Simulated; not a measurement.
CaO (zinc blende, F-43m) under volume change, the unnamed program at the PBE level (PAW), scaled uniformly.

```tsv
V (Å³/atom)	E − E(relaxed) (meV/atom)	P (GPa)	gap on the k-mesh (eV)
16.398	40.6	8.68	3.63
16.938	___	___	___
17.479	___	___	___
18.019	0.0	0.00	3.30
18.560	3.6	-2.11	3.19
19.100	13.9	-3.92	3.09
19.641	29.8	-5.47	3.00
```

Q: What belongs in the gaps?

A: 
- 17.479, E − E(relaxed) (meV/atom): 4.1
- 17.479, P (GPa): 2.46
- 17.479, gap on the k-mesh (eV): 3.41
- 16.938, E − E(relaxed) (meV/atom): 17.1
- 16.938, P (GPa): 5.33
- 16.938, gap on the k-mesh (eV): 3.52

Q: What does a third-order Birch–Murnaghan fit give for V₀, B₀ and B′?

A: V₀ = 18.02 Å³/atom, B₀ = 75.8 GPa, B′ = 4.1.

Q: How does the gap respond to pressure near equilibrium?

A: dE_g/d ln V ≈ -3.5 eV, so dE_g/dP = −(dE_g/d ln V)/B₀ ≈ 47 meV/GPa (for the gap sampled on this mesh).

The start of the workflow was typed in or built on a structure type; neither database checked (COD, Materials Project) lists it. It is not the phase usual at ambient conditions (space group No. 225). The PBE relaxation kept the symmetry of its start; whether a distortion lowers the energy is not shown.

Potentials: the earlier of the program's two PAW sets.
